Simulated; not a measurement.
Zn (hcp (Mg type), P6_3/mmc), a = 2.588 Å, b = 2.588 Å, c = 4.928 Å, α = 90.00°, β = 90.00°, γ = 120.00°.

Relaxed with DFT-PBEsol with PAW potentials. Indices refer to the conventional cell of P6_3/mmc, a = b = 2.5877 Å, c = 4.9278 Å, α = β = 90.00°, γ = 120.00°.

Question: Simulate the powder diffraction pattern (Ag Kα, λ = 0.560885 Å; lines above 1 %) up to 2θ = 30°.

Answer: Simulated powder pattern, Ag Kα, λ = 0.560885 Å (kinematic, ideal powder, no thermal factors, no anomalous dispersion; the 30 strongest lines at most, above 1 %, up to 2θ = 30°):

```json
[
 {"2θ (°)": "13.07", "d (Å)": "2.464", "I/Imax (%)": "37", "hkl": "(0002)"},
 {"2θ (°)": "14.38", "d (Å)": "2.241", "I/Imax (%)": "22", "hkl": "(1 0 -1 0)"},
 {"2θ (°)": "15.80", "d (Å)": "2.040", "I/Imax (%)": "100", "hkl": "(1 0 -1 1)"},
 {"2θ (°)": "19.48", "d (Å)": "1.658", "I/Imax (%)": "18", "hkl": "(1 0 -1 2)"},
 {"2θ (°)": "24.44", "d (Å)": "1.325", "I/Imax (%)": "26", "hkl": "(1 0 -1 3)"},
 {"2θ (°)": "25.04", "d (Å)": "1.294", "I/Imax (%)": "16", "hkl": "(1 1 -2 0)"},
 {"2θ (°)": "26.32", "d (Å)": "1.232", "I/Imax (%)": "4.5", "hkl": "(0004)"},
 {"2θ (°)": "28.34", "d (Å)": "1.145", "I/Imax (%)": "21", "hkl": "(1 1 -2 2)"},
 {"2θ (°)": "28.99", "d (Å)": "1.120", "I/Imax (%)": "2.4", "hkl": "(2 0 -2 0)"},
 {"2θ (°)": "29.75", "d (Å)": "1.093", "I/Imax (%)": "13", "hkl": "(2 0 -2 1)"}
]
```

The cell keeps a stress of up to 0.3 GPa. The cell was relaxed with PBEsol under the symmetry of its start. Axis ratios of metals converge slowly with the k-mesh, so a and c are less sure than the volume.

Potentials: the earlier of the program's two PAW sets. The files were generated under PBE; for other functionals the program regenerates the frozen cores, and for LDA and PBEsol the local potential too.
